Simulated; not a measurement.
## WC-type RaS

Level of theory: DFT, PBE, scalar-relativistic, no spin polarisation; plane waves to 600 eV with PAW datasets, Γ-centred 6×6×6 mesh, 0.05 eV Gaussian smearing; PAW files: the program's generated set soft_2.

```yaml
crystal:
  lattice:
    - [4.49437, 0.00000, 0.00000]
    - [-2.24719, 3.89224, 0.00000]
    - [0.00000, 0.00000, 4.08741]
  atoms:
    - { symbol: Ra, position: [0.00000, 0.00000, 0.00000] }
    - { symbol: S, position: [0.66667, 0.33333, 0.50000] }
```

This is a trial structure: the heavier alkaline earths' oxides and chalcogenides take the rock-salt structure.

The cell is relaxed to zero pressure at this level.

The cell has space group P-6m2 (read at 0.01 Å). In it the stress is -0.03, -0.03, 0.05, 0.00, 0.00, 0.00 GPa, so the shape isn't fully relaxed, and the largest force component 0.000 eV/Å. Each change below starts from this cell, without further relaxation. Stress is in GPa, positive in compression, in the order xx, yy, zz, yz, xz, xy; energies are counted from the cell above.

Problem. One atom was moved along a Cartesian axis, and these forces appeared. Which atom, and about how far?
| atom | Fx (eV/Å) | Fy | Fz |
| --- | --- | --- | --- |
| Ra1 | 0.000 | -0.360 | 0.000 |
| S2 | 0.000 | 0.360 | 0.000 |

Solution. Atom 1 (Ra) is moved by 0.20 Å along y; the energy changes by 37.9 meV per cell. Moving the other atom the opposite way is the same thing.

Problem. One atom was moved along a Cartesian axis, and these forces appeared. Which atom, and about how far?
```
atom  Fx (eV/Å)     Fy      Fz
 Ra1      0.000  0.000  -0.134
  S2      0.000  0.000   0.134
```

Solution. Atom 1 (Ra) is moved by 0.08 Å along z; the energy changes by 5.3 meV per cell. Moving the other atom the opposite way is the same thing.

Problem. What stress follows from an engineering strain of 3 % in xz, atoms carried along?

Solution. 0.03, 0.00, 0.10, 0.00, -0.38, 0.00 GPa; the energy changes by 2.6 meV per cell.
The change of the stress over the strain gives a clamped-atom stiffness of about 12.7 GPa for this component.
In a harmonic crystal the energy would rise by V(½Cε² − σ₀ε), with σ₀ the stress of the unstrained cell, = 2.6 meV, which matches.

Problem. What stress follows from an engineering strain of 2 % in yz, atoms carried along?

Solution. -0.01, 0.00, 0.07, -0.25, 0.00, 0.00 GPa; the energy changes by 1.1 meV per cell.
The change of the stress over the strain gives a clamped-atom stiffness of about 12.7 GPa for this component.
In a harmonic crystal the energy would rise by V(½Cε² − σ₀ε), with σ₀ the stress of the unstrained cell, = 1.1 meV, which matches.

Problem. All atoms and the cell are disturbed at random:
```
CELL_PARAMETERS angstrom
4.53522 0.07954 0.01031
-2.19873 3.83820 -0.00278
0.00938 0.00249 4.12835
ATOMIC_POSITIONS crystal
Ra 0.93141 0.95629 0.99685
S 0.73525 0.37704 0.50315
```
Give the energy change, the stress and the forces.

Solution. 261.6 meV per cell; stress 0.36, 3.25, 2.69, 0.21, 0.09, -2.03 GPa. The gap on the mesh goes from 2.03 eV to 1.94 eV.
```tsv
atom	Fx (eV/Å)	Fy	Fz
Ra1	0.484	0.635	0.063
S2	-0.484	-0.636	-0.063
```

Problem. All atoms and the cell are disturbed at random:
```xyz
2
Lattice="4.4955 0.0092 -0.0205 -2.2398 3.9437 -0.0108 -0.0187 -0.0221 4.1100" Properties=species:S:1:pos:R:3 pbc="T T T"
Ra    0.0357   -0.0565    0.0151
S     2.2053    1.3662    2.0227
```
Give the energy change, the stress and the forces.

Solution. 19.7 meV per cell; stress -0.69, -0.55, -0.48, 0.13, 0.12, 0.16 GPa. The gap on the mesh goes from 2.03 eV to 2.01 eV.
| atom | Fx (eV/Å) | Fy | Fz |
| --- | --- | --- | --- |
| Ra1 | -0.116 | 0.203 | -0.040 |
| S2 | 0.116 | -0.203 | 0.040 |

Kohn–Sham gaps of semilocal functionals lie under measured ones, often by a third or more. These numbers lack spin–orbit coupling.

Run times: 7 timed runs behind this (PBE single point; inputs of 2 atoms) needed 5.1 to 38 s of wall time each (median 9 s), on 2 threads (processor not recorded). The program was a development build.
